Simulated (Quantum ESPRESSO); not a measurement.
# Hf(BH$_{4}$)$_{4}$: field gradients at the nuclei

```yaml
crystal:
  lattice:
    - [5.98272, 0.00000, 0.00000]
    - [0.00000, 5.98272, 0.00000]
    - [0.00000, 0.00000, 5.98272]
  atoms:
    - { symbol: Hf, position: [0.00000, 0.00000, 0.00000] }
    - { symbol: B, position: [0.21998, 0.78002, 0.78002] }
    - { symbol: B, position: [0.78002, 0.78002, 0.21998] }
    - { symbol: B, position: [0.78002, 0.21998, 0.78002] }
    - { symbol: B, position: [0.21998, 0.21998, 0.21998] }
    - { symbol: H, position: [0.75058, 0.75058, 0.01635] }
    - { symbol: H, position: [0.75058, 0.24942, 0.98365] }
    - { symbol: H, position: [0.24942, 0.24942, 0.01635] }
    - { symbol: H, position: [0.24942, 0.75058, 0.98365] }
    - { symbol: H, position: [0.01635, 0.75058, 0.75058] }
    - { symbol: H, position: [0.98365, 0.75058, 0.24942] }
    - { symbol: H, position: [0.01635, 0.24942, 0.24942] }
    - { symbol: H, position: [0.98365, 0.24942, 0.75058] }
    - { symbol: H, position: [0.75058, 0.01635, 0.75058] }
    - { symbol: H, position: [0.24942, 0.98365, 0.75058] }
    - { symbol: H, position: [0.24942, 0.01635, 0.24942] }
    - { symbol: H, position: [0.75058, 0.98365, 0.24942] }
    - { symbol: H, position: [0.33437, 0.33437, 0.33437] }
    - { symbol: H, position: [0.33437, 0.66563, 0.66563] }
    - { symbol: H, position: [0.66563, 0.66563, 0.33437] }
    - { symbol: H, position: [0.66563, 0.33437, 0.66563] }
```
The geometry is a computed Materials Project entry, not a measured one. It is Hf(BH4)4 in P-43m; whether this form has been observed was not checked. Stability against distortions was not tested. The run has no spin polarisation.

Computed: field gradients by a PBE PAW density (pw.x of a modified build of Quantum ESPRESSO, JTH datasets) with the all-electron reconstruction of Petrilli and co-workers, 30 Ha, k-mesh 4×4×4 through Γ.

```csv
site,site symmetry,Vzz (10²¹ V/m²),η_Q,∣C_Q∣ (MHz)
Hf (atom 1),-43m,0,–,0 (¹⁷⁷Hf)
"B (atoms 2, 3, 4, 5)",3m,-1.52,0.00,1.50 (¹¹B)
"H1 (atoms 6, 7, 8, 9, 10, 11, …)",m,1.47,0.32,0.10 (²H)
"H2 (atoms 18, 19, 20, 21)",3m,2.03,0.00,0.14 (²H)
```

Quadrupole moments taken as inputs (sizes, barn, from the tables of PySCF and pymatgen): ¹⁷⁷Hf 3.37, ¹¹B 0.0406, ²H 0.00286.

Principal values are ordered |Vxx| ≤ |Vyy| ≤ |Vzz|, η = (Vxx − Vyy)/Vzz, and C_Q = eQVzz/h is given by its size. Cores are frozen. Against all-electron runs on small test molecules, this scheme's |Vzz| missed by +19 % on B, −3 to +1 % on H. The structure is static (0 K, no zero-point motion).
